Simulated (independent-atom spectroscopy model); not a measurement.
# X-ray reflectivity of BN / Si

Simulated: specular X-ray reflectivity by Parratt recursion with Névot-Croce roughness and Henke factors; no beam divergence or background; θ is the grazing angle of incidence, not 2θ. Photon energy 6930.3 eV; layers from the top.

| layer | density (g/cm³) | thickness (nm) | roughness of its top (nm) |
| --- | --- | --- | --- |
| BN | 1.84 | 24.2 | 0.75 |
| Si | 2.33 | substrate | 0.7 |

```
θ (°)  log₁₀ R
  0.1     0.00
 0.15     0.00
  0.2    -0.01
 0.25    -0.20
  0.3    -1.01
 0.35    -1.68
  0.4    -2.56
 0.45    -2.17
  0.5    -2.32
 0.55    -2.94
  0.6    -3.22
 0.65    -2.93
  0.7    -3.07
 0.75    -3.62
  0.8    -3.85
 0.85    -3.54
  0.9    -3.63
 0.95    -4.13
    1    -4.43
 1.05    -4.09
  1.1    -4.12
 1.15    -4.55
  1.2    -4.98
 1.25    -4.61
  1.3    -4.57
 1.35    -4.94
  1.4    -5.49
 1.45    -5.14
  1.5    -5.02
 1.55    -5.31
  1.6    -5.93
 1.65    -5.69
  1.7    -5.48
 1.75    -5.69
  1.8    -6.31
 1.85    -6.26
  1.9    -5.96
 1.95    -6.09
    2    -6.65
 2.05    -6.87
  2.1    -6.47
 2.15    -6.51
  2.2    -6.99
 2.25    -7.50
  2.3    -7.02
 2.35    -6.97
  2.4    -7.36
 2.45    -8.08
  2.5    -7.61
 2.55    -7.46
```

The reflectivity stays below one half from 0.3° on. Away from its ends the grid shows 11 minima deeper than 0.02 in log₁₀ R, and log₁₀ R is -7.5 at 2.55°.
